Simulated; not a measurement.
K$_{2}$FeCoC$_{6}$N$_{6}$ in space group Fm-3m (No. 225; Pearson symbol cF64) at seven volumes, PBE (plane waves, PAW), atoms relaxed at each in a fixed cubic cell. One row is withheld.

| V (Å³/atom) | P (GPa) |
|---|---|
| 14.529 | 8.48 |
| 15.008 | 5.10 |
| 15.487 | 2.30 |
| 15.966 | 0.00 |
| 16.445 | -1.91 |
| 16.924 | ? |
| 17.403 | -4.72 |

Q: Fit the shown pressures and predict the withheld one.

A: P = (3/2)B₀(x^(7/2) − x^(5/2))[1 + (3/4)(B′ − 4)(x − 1)] with x = (V₀/V)^(2/3). Least squares on the six rows gives V₀ = 15.965 Å³/atom, B₀ = 69.5 GPa, B′ = 5.50. At V = 16.924, x = 0.9619 and P = -3.45 GPa. The run itself gave -3.46 GPa.

The first step of the workflow began from a Materials Project structure, measured or hypothetical; the Crystallography Open Database files this formula in space group No. 225, but the cells were not matched. Its standing as an ambient phase is unchecked. The PBE relaxation kept the symmetry of its start; whether a distortion lowers the energy is not shown. Spin order of the final state: ferromagnetic, chosen from 2 collinear starts compared on coarse meshes (ties went to the first, and starts can fall back to one state), not a proven ground state. Co carries about 0.8 μB and Fe almost none, so both are low-spin; a high-spin state, which would have a larger volume, is not ruled out. No Hubbard U is applied.

Potentials: the later of the program's two PAW sets.
